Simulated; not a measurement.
ZnO (wurtzite, space group No. 186) under volume change, plane-wave PAW LDA, shape and atoms relaxed at each volume.

```
V (Å³/atom)  E − E(relaxed) (meV/atom)  P (GPa)  gap on the k-mesh (eV)
-----------  -------------------------  -------  ----------------------
10.313                             ___      ___                     ___
10.653                            23.0    11.45                    0.89
10.993                             5.4     5.25                    0.84
11.333                             0.0     0.00                    0.79
11.673                             4.9    -4.46                    0.75
12.013                             ___      ___                     ___
12.353                            39.5   -11.47                    0.66
```

Q: Some entries are withheld; supply them.

A: 
- 10.313, E − E(relaxed) (meV/atom): 54.8
- 10.313, P (GPa): 18.76
- 10.313, gap on the k-mesh (eV): 0.94
- 12.013, E − E(relaxed) (meV/atom): 18.5
- 12.013, P (GPa): -8.25
- 12.013, gap on the k-mesh (eV): 0.70

Q: What does a third-order Birch–Murnaghan fit give for V₀, B₀ and B′?

A: V₀ = 11.33 Å³/atom, B₀ = 161 GPa, B′ = 4.5.

Q: How does the gap respond to pressure near equilibrium?

A: dE_g/d ln V ≈ -1.5 eV, so dE_g/dP = −(dE_g/d ln V)/B₀ ≈ 9.5 meV/GPa (for the gap sampled on this mesh).

Space group P6_3mc (wurtzite). Symmetry was held in the LDA relaxation.

Potentials: the earlier of the program's two PAW sets. The files were generated under PBE; for other functionals the program regenerates the frozen cores, and for LDA and PBEsol the local potential too.
